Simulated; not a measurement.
The relaxed structure here is a generated cell of GaAs: the first start was made by placing the elements on the sites of a structure type, and the end was not matched to a known phase here, so it may be hypothetical. Known forms of GaAs include space group No. 216.

One stationary structure of GaAs. Space group Fm-3m (No. 225), rock salt type. Method: PBEsol (plane waves to 420 eV, PAW, scalar-relativistic).

```cif
data_As4Ga4
_chemical_formula_sum 'As4 Ga4'
_space_group_name_H-M_alt 'Fm-3m'
_space_group_IT_number 225
_space_group_name_Hall '-F 4 2 3'
_cell_length_a 5.30330
_cell_length_b 5.30330
_cell_length_c 5.30330
_cell_angle_alpha 90.000
_cell_angle_beta 90.000
_cell_angle_gamma 90.000
loop_
_atom_site_label
_atom_site_type_symbol
_atom_site_symmetry_multiplicity
_atom_site_Wyckoff_symbol
_atom_site_fract_x
_atom_site_fract_y
_atom_site_fract_z
_atom_site_occupancy
As1 As 4 a 0.00000 0.00000 0.00000 1
Ga1 Ga 4 b 0.50000 0.50000 0.50000 1
```
(The calculation used a cell of 2 atoms; values per cell refer to that cell.)

- Volume per atom: 18.64 Å³
- Band gap: zero (metallic)
- Density of states at the Fermi level: about 0.57 states/eV/atom (0.05 eV Fermi–Dirac broadening, 17×17×17 k-mesh)
- Shortest distances: As–Ga 2.65 Å
- k-mesh: 17×17×17

No spin polarisation in the result.

The run could not lose the symmetry of its start: the end is stationary, and may be a saddle point rather than a minimum.
